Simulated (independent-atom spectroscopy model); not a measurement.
## Microprobe k-ratios of SrZn₂As₂

Material: SrZn₂As₂, density 5.463 g/cm³ (from a DFT-relaxed cell). Simulated microprobe data: single-scattering Monte Carlo (8000 tracks, Dirac elastic cross sections, Joy-Luo stopping), k-ratios against notional pure-element standards, absorption on the way out, no fluorescence or Coster-Kronig feeding. H to Be give no line.

Beam 20 keV at normal incidence, take-off angle 40°.

```csv
line,mass share (%),k-ratio,k / mass fraction,escaping fraction,mean depth (nm)
Sr Lα,23.8,0.124,0.52,0.38,520
Zn Kα,35.5,0.366,1.03,0.98,380
As Lα,40.7,0.204,0.50,0.31,540
```

Run: 0.96 s of CPU time on 1 thread of Intel(R) Xeon(R) Processor @ 2.60GHz (shared host), peak memory 0.87 GiB. The time includes the standards where they had not yet been cached.
